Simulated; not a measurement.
Here is the system:

WS₂:
```cif
data_S6W3
_chemical_formula_sum 'W3 S6'
_space_group_name_H-M_alt 'R3m :H'
_space_group_IT_number 160
_space_group_name_Hall 'R 3 -2"'
_cell_length_a 3.17339
_cell_length_b 3.17339
_cell_length_c 18.81541
_cell_angle_alpha 90.000
_cell_angle_beta 90.000
_cell_angle_gamma 120.000
loop_
_atom_site_label
_atom_site_type_symbol
_atom_site_symmetry_multiplicity
_atom_site_Wyckoff_symbol
_atom_site_fract_x
_atom_site_fract_y
_atom_site_fract_z
_atom_site_occupancy
W1 W 3 a 0.00000 0.00000 0.00067 1
S1 S 3 a 0.00000 0.00000 0.41690 1
S2 S 3 a 0.00000 0.00000 0.25113 1
```
(The calculation used a cell of 3 atoms; values per cell refer to that cell.)

This is the r²SCAN+D4-relaxed structure.

Question: All from r²SCAN+D4 (plane waves, PAW), unless another level is named. Estimate the Bader charges.

Answer: W +1.46, S -0.73 e.

The first step of the workflow began from a Materials Project structure, measured or hypothetical; the Crystallography Open Database files this formula in space group No. 160, but the cells were not matched. It is not the phase usual at ambient conditions (space group No. 194). The cell was relaxed with r²SCAN+D4 under the symmetry of its start; whether a distortion lowers the energy is not shown. No spin polarisation was allowed. Scalar-relativistic: spin–orbit coupling is off unless named, which matters more the heavier the elements.

Potentials: the later of the program's two PAW sets.
